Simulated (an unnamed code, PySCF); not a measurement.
Name substances whose values fall in all of these windows: highest occupied level -9.8 to -6.4 eV (B3LYP/def2-TZVPD, PySCF); atomisation energy De 650 to 960 kJ/mol (CCSD(T)/CBS(def2-TZVPPD,def2-QZVPPD), the unnamed code).

This is not unique; one that fits is 

```json
[
 {"substance": "ClFPb (SMILES [F][Pb][Cl])", "highest occupied level": "-8.31 eV", "atomisation energy De": "846.5 kJ/mol", "conditions": "gas phase, geometry r2SCAN-D4/def2-TZVP; geometry B3LYP-D3(BJ)/def2-TZVP (unnamed code). Frozen core, no spin-orbit coupling"},
 {"substance": "BeCl2 (SMILES [Cl][Be][Cl])", "highest occupied level": "-9.31 eV", "atomisation energy De": "937.5 kJ/mol", "conditions": "gas phase, geometry B3LYP-D3(BJ)/def2-TZVP; geometry B3LYP-D3(BJ)/def2-TZVP (unnamed code). Frozen core, no spin-orbit coupling"}
]
```

Stability and synthesis are not judged here.
